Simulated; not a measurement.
## RaS in the CsCl-type structure

Method: PBE, scalar-relativistic; no spin polarisation; PAW, 600 eV, 6×6×6 k-mesh, Gaussian smearing of 0.05 eV; PAW files: the program's generated set soft_2.

```
Ra S
1.0
     3.94609    0.00000    0.00000
     0.00000    3.94609    0.00000
     0.00000    0.00000    3.94609
Ra S
1 1
Direct
  0.00000 0.00000 0.00000
  0.50000 0.50000 0.50000
```

This is a trial structure: the heavier alkaline earths' oxides and chalcogenides take the rock-salt structure.

The run above is the reference. The same cell was run again with other input settings; several of them aren't fit for production, so the rows show the settings' effect and aren't properties of the material.

```tsv
keys changed	outcome	ΔE (meV/atom)	P (GPa)	gap on the mesh (eV)	cell moment (μB)	largest force component (eV/Å)	SCF iterations	rough core-seconds	new warnings
none (reference)	converged	0.0	0.0	1.93	–	0.000	–	–	–
crystal.symmetry: {"detect": false}; basis.ecutwfc: 600 → "350 eV"	converged	46.5	0.0	1.93	–	0.000	7	10	cutoff below recommended
accuracy: "low"; kpoints.mp_grid.shift: [0.5, 0.5, 0.5]	converged	-1.0	0.0	2.57	–	0.000	7	1.8	–
scf.mixing.algorithm: "msr1"; scf.mixing.beta: 0.7; accuracy: "low"	converged	0.0	0.0	1.93	–	0.000	7	2.6	–
basis.ecutrho_ratio: 5 → 4	converged	0.0	0.0	1.93	–	0.000	7	3	cutoff below recommended
```

These changes also left energy (to 0.1 meV/atom), pressure, gap, moment and forces as in the reference: scf.convergence.dr2_threshold: 1e-09 | accuracy: "medium".

ΔE is the energy with the smearing extrapolated to zero. It is left out where the change alters the Hamiltonian or the spin treatment. The varied runs start from atomic densities (corrected by the program's trained start where that serves), with the default search for lower states unless a row changes it.

(1) What happens with these changes: basis.ecutrho_ratio: 5 → 4; kpoints.mp_grid.grid: [6, 6, 6] → [2, 2, 2]?

(2) What happens with these changes: scf.occupations.method: "gaussian" → "fermi_dirac"; scf.occupations.width: 0.05 → 0.2; kpoints.mp_grid.shift: [0.5, 0.5, 0.5]?

Answers:

(1) outcome converged, ΔE (meV/atom) 284.6, P (GPa) 2.3, gap on the mesh (eV) 1.72, largest force component (eV/Å) 0.000, SCF iterations 7, rough core-seconds 1.1, new warnings cutoff below recommended.

(2) outcome converged, ΔE (meV/atom) -0.5, P (GPa) 0.0, gap on the mesh (eV) 2.57, largest force component (eV/Å) 0.000, SCF iterations 7, rough core-seconds 1.9.

1 further run (cut off, refused for memory, with changed atoms or starts, or in doubt) is left out.

Of the reference: Kohn–Sham gaps of semilocal functionals lie under measured ones, often by a third or more. For elements this heavy, spin–orbit coupling would shift levels and gaps; it isn't included here.

Hardware used for the timed runs behind this: 2 threads of Arm Neoverse V1. The hosts were shared with other jobs. The program was a development build.
